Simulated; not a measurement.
**Compressing NbCd3**

Method: DFT PBEsol, scalar-relativistic, plane waves, PAW. (420 eV cutoff, 10×10×10 k-mesh, Gaussian smearing of 0.10 eV, no spin polarisation)

Starting point, cell and atoms relaxed:

```
Nb Cd
1.0
     4.23136    0.00000    0.00000
     0.00000    4.23136    0.00000
     0.00000    0.00000    4.23136
Nb Cd
1 3
Direct
  0.00000 0.00000 0.00000
  0.00000 0.50000 0.50000
  0.50000 0.00000 0.50000
  0.50000 0.50000 0.00000
```

Cell and atoms are relaxed at each pressure within the symmetry of the start, at zero temperature, so transitions that lower the symmetry aren't seen. The k-mesh given is that at zero pressure and may differ at others. a, b and c are the lengths of the cell vectors above.

```tsv
P (GPa)	V (Å³/atom)	V/V0	a (Å)	b (Å)	c (Å)
-2	19.31	1.019	4.259	4.259	4.259
0	18.94	1.000	4.231	4.231	4.231
2	18.62	0.983	4.207	4.207	4.207
5	18.19	0.960	4.174	4.174	4.174
10	17.58	0.928	4.127	4.127	4.127
20	16.63	0.878	4.052	4.052	4.052
40	15.32	0.809	3.942	3.942	3.942
```

(1) What bulk modulus and pressure derivative fit these points?

Results:

(1) A third-order Birch–Murnaghan fit gives B0 = 111 GPa and B0' = 4.9.

Run times: 7 of the runs behind this (inputs of 4 atoms) took 15 to 40 s of wall time each (median 35 s), on one thread of AMD EPYC 9R45 (Zen 5) or Arm Neoverse V1. Of these: PBEsol cell relaxation, 15 s. The hosts were shared, so the times are rough. The program was a development build.
